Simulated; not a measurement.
YN (rock salt), relaxed with r²SCAN (plane waves, PAW): a = b = c = 4.896 Å, α = β = γ = 90.00°.

| Quantity | Value |
|---|---|
| gap (eV) | 0.58 |
| ΔH_f (eV/atom) | -1.97 |
| B₀ by P(V) fit (GPa) | 169 |
| electron conductivity mass (mₑ) | 0.21 |

The same phase is relaxed and computed with PBE in the same code. What are the cell and these values now?

a = b = c = 4.9064 Å, α = β = γ = 90.00°.

- gap (eV) = 0.21
- ΔH_f (eV/atom) = -1.69
- B₀ by P(V) fit (GPa) = 159
- electron conductivity mass (mₑ) = 0.16

All cells were relaxed under the symmetry of their starts (and spin orders); stability against distortions was not tested throughout. Rows with no word on spin ran without spin polarisation. Spin–orbit coupling is left out wherever it is not named.

Potentials: the earlier of the program's two PAW sets.

The program is a plane-wave DFT code.

Formation energies count from the lowest solids of the elements computed at the same level, not from gases.
